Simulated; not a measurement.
Consider the following.

K$_{2}$PdF$_{6}$:
```cif
data_F6K2Pd
_chemical_formula_sum 'K2 Pd1 F6'
_space_group_name_H-M_alt 'P 1'
_space_group_IT_number 1
_cell_length_a 5.78256
_cell_length_b 5.78256
_cell_length_c 4.74032
_cell_angle_alpha 90.000
_cell_angle_beta 90.000
_cell_angle_gamma 120.000
loop_
_space_group_symop_operation_xyz
  'x, y, z'
loop_
_atom_site_label
_atom_site_type_symbol
_atom_site_fract_x
_atom_site_fract_y
_atom_site_fract_z
_atom_site_occupancy
K1 K 0.33333 0.66667 0.71494 1
K2 K 0.66667 0.33333 0.28506 1
Pd1 Pd 0.00000 0.00000 0.00000 1
F1 F 0.84118 0.15882 0.77947 1
F2 F 0.15882 0.84118 0.22053 1
F3 F 0.84118 0.68235 0.77947 1
F4 F 0.15882 0.31765 0.22053 1
F5 F 0.31765 0.15882 0.77947 1
F6 F 0.68235 0.84118 0.22053 1
```

This is the HSE06-relaxed structure.

### Question
All from DFT-HSE06 with PAW potentials, unless another level is named. Predict the band gap.

### Answer
4.56 eV (smallest direct gap 4.56 eV).

### Question
And the conduction-band minimum?

### Answer
at L (3 equivalent valleys).

### Question
Give the valence-band maximum.

### Answer
at H.

Space group P-3m1. The workflow started from a Materials Project entry (that database holds measured and hypothetical structures alike); the Crystallography Open Database files this formula in space group No. 164, but the cells were not matched. Whether it is the stable phase at ambient conditions was not checked. Symmetry was held in the HSE06 relaxation; its stability against distortions is not shown here. The run is not spin-polarised. The hybrid was solved on a coarse mesh, the path and, where they were found, the r²SCAN edge points; its band edges are the extreme levels among these. Scalar-relativistic: spin–orbit coupling is off unless named, which matters more the heavier the elements.

Potentials: the later of the program's two PAW sets.
